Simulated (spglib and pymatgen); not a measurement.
# BeTe in F-43m

Space group F-43m (No. 216); a = 5.663 Å, b = 5.663 Å, c = 5.663 Å, α = 90.00°, β = 90.00°, γ = 90.00°

```
atom  site  symmetry       x       y       z
----  ----  --------  ------  ------  ------
Be      4a      -43m  0.0000  0.0000  0.0000
Te      4d      -43m  0.7500  0.7500  0.7500
```

What layers does a cut along (111) meet, and what is the surface unit cell?

Surface mesh 4.004 Å × 4.004 Å, angle 120.0°, area 13.89 Å². The stacking repeats (up to a lateral shift) every 3.269 Å. Layers (atoms within 0.1 Å grouped), per mesh:

| layer | height (Å) | atoms | gap to next (Å) |
|---|---|---|---|
| 1 | 0.00 | Be | 0.82 |
| 2 | 0.82 | Te | 2.45 |

Coordinates from mp-252 of the Materials Project (computed, not measured). By spglib and pymatgen, symprec 0.01 Å.
